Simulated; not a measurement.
LaAg₂ (space group Imma)

```xyz
6
Lattice="4.6643 -3.5370 0.0000 4.6643 3.5370 0.0000 -2.3941 0.0000 4.0757" Properties=species:S:1:pos:R:3 pbc="T T T"
La     1.3943     0.0000     2.1907
La     5.5402     0.0000     1.8850
Ag     3.4782    -2.0875     0.6736
Ag     3.4564     2.0875     3.4021
Ag     3.4564    -2.0875     3.4021
Ag     3.4782     2.0875     0.6736
```

The slice is a (001) plane (indices of the conventional cell) through the point (0.710, 0.120, 0.165) (fractional), spanned by u = [001] and v = [1 -1 0] in vectors of this cell: u (4.73 Å) and v (7.07 Å, at 90° to u). It covers one period; positions are fractions (u, v).

Level of theory: LDA (plane waves to 420 eV, PAW, scalar-relativistic). k mesh 9×9×12. These are valence fields of a PAW run, semicore shells included where kept as valence: close to a nucleus they are smooth pseudo fields. LaAg2 is run without spin polarisation. LaAg2 was relaxed with its symmetry unable to fall. The relaxation of LaAg2 began in C2/m and ended in this group. This structure of LaAg2 comes from the Materials Project and wasn't matched to a measured cell, so whether it has been observed is unchecked.

Three fields on this plane, each scaled to ten steps between its own extremes (0 low, 9 high; the total valence density on a logarithmic scale, the potential cut 8 eV below its top; x marks points blanked near nuclei; v = 0 in the bottom row):

Map A
```
|xxxx964444444469xxx|
|xxxx754344443457xxx|
|xxx86433344333468xx|
|9975433344443334579|
|5543223455554322345|
|2221123567765321122|
|0000024689986420000|
|0000024799997420000|
|0000024689986420000|
|1111123678876321111|
|3332223466664322233|
|7654323345543323456|
|xx9753333443333579x|
|xxxx643334433346xxx|
|xxxx854444444458xxx|
|xxxx964444444469xxx|
|xxxx964444444469xxx|
|xxxx854344443458xxx|
|xxxx643333333346xxx|
|xx9743222332223479x|
|7764321122221123467|
|5543211112211112345|
|6543211122221112345|
|9975322222222223579|
|xxx85332333323358xx|
|xxxx753334433357xxx|
|xxxx964444444469xxx|
|xxxxx6444444446xxxx|
```

Map B
```
|xxxx223333333322xxx|
|xxxx223322223322xxx|
|xxx22222111122222xx|
|3322221111111122223|
|2222210112211012222|
|2222100246642001222|
|2221001478874100122|
|2110002689986200011|
|2210002589985200012|
|2221001367763100122|
|2232100134431001232|
|2222211111111112222|
|xx3222211111122223x|
|xxxx222222222222xxx|
|xxxx223333333322xxx|
|xxxx222333333222xxx|
|xxxx222333333222xxx|
|xxxx222222222222xxx|
|xxxx222222222222xxx|
|xx2222111111112222x|
|1111211000000112111|
|1111110000000011111|
|1111110000000011111|
|2221221100001122122|
|xxx22221111112222xx|
|xxxx222222222222xxx|
|xxxx222233322222xxx|
|xxxxx2233333322xxxx|
```

Map C
```
|xxxx068877778860xxx|
|xxxx268776677862xxx|
|xxx05777655677750xx|
|0025776543345677520|
|6677765310013567776|
|8888753000000357888|
|9998641000000146899|
|9998640000000046899|
|9998640000000046899|
|9998752000000257899|
|7888764100001467888|
|3457776421124677754|
|xx0367765445677630x|
|xxxx478766667874xxx|
|xxxx068877778860xxx|
|xxxx057877778750xxx|
|xxxx057876678750xxx|
|xxxx068876678860xxx|
|xxxx478776677874xxx|
|xx0368877667788630x|
|2357888766667888753|
|6678988766667889876|
|5578888766667888875|
|0025788766667887520|
|xxx05787766778750xx|
|xxxx268876678862xxx|
|xxxx057876678750xxx|
|xxxxx5787667875xxxx|
```

Question: Assign the maps to these fields: electron localisation function (ELF); valence electron density; electrostatic potential energy of an electron, from the cell's mean.

Answer: A is the valence electron density; B is the electron localisation function (ELF); C is the electrostatic potential energy of an electron, from the cell's mean.
